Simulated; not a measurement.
With the unnamed program at the r²SCAN level (PAW), HfSO in the cubic phase (P2_13; Hf on 4a, S on 4a, O on 4a) relaxes to a = 5.681 Å. O has 3 nearest neighbours from 2.08 Å (trigonal planar). Against the elements it lies at -2.79 eV/atom, with no fitted shifts.

The Kohn–Sham gap is 3.29 eV (indirect). The valence maximum lies at Γ and the conduction minimum on the Γ–R line, 80 % of the way from Γ (8 equivalent valleys). The screened hybrid HSE06 puts the gap at 4.01 eV. Electrons at the band edge weigh 0.88, 0.97, 0.97 mₑ (principal values).

The bulk modulus is 151 GPa. Bader charges are Hf +2.53, S -1.20, O -1.33 e.

The workflow started from a Materials Project entry (that database holds measured and hypothetical structures alike); the Crystallography Open Database copy checked does not list it. Whether it is the stable phase at ambient conditions was not checked. The r²SCAN relaxation kept the symmetry of its start; whether a distortion lowers the energy is not shown. The run is not spin-polarised. The references are the lowest solids computed at this level, not always the standard phases (solids in place of the gases). Scalar-relativistic: spin–orbit coupling is off unless named, which matters more the heavier the elements.

Potentials: the later of the program's two PAW sets.
